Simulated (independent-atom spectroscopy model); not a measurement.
## Ion backscattering of La₄S₄Cl₂O

Material: La₄S₄Cl₂O, density 4.735 g/cm³ (from a DFT-relaxed cell). Simulated ion backscattering from a thin film (Rutherford cross sections with L'Ecuyer screening, mean atomic weights, no energy loss or resonances); ideal resolution, and atoms about as light as the ion give no peak.

Input settings:

```yaml
task: "rbs"
elements: ["La", "S", "Cl", "O"]
counts: [4, 4, 2, 1]
density: 4.735   # g/cm^3
ion: "Li"
ion_energy: 3.0   # MeV
scattering_angle: 150   # deg
```

Conditions: 3 MeV ⁷Li ions, scattering angle 150°.

| energy (keV) | assignment | relative intensity | kinematic factor | cross section (b/sr) |
| --- | --- | --- | --- | --- |
| 515 | O | 0.34 | 0.1716 | 0.0653 |
| 1307 | S | 7.3 | 0.4356 | 0.349 |
| 1418 | Cl | 4.2 | 0.4728 | 0.400 |
| 2484 | La | 100.0 | 0.8281 | 4.76 |
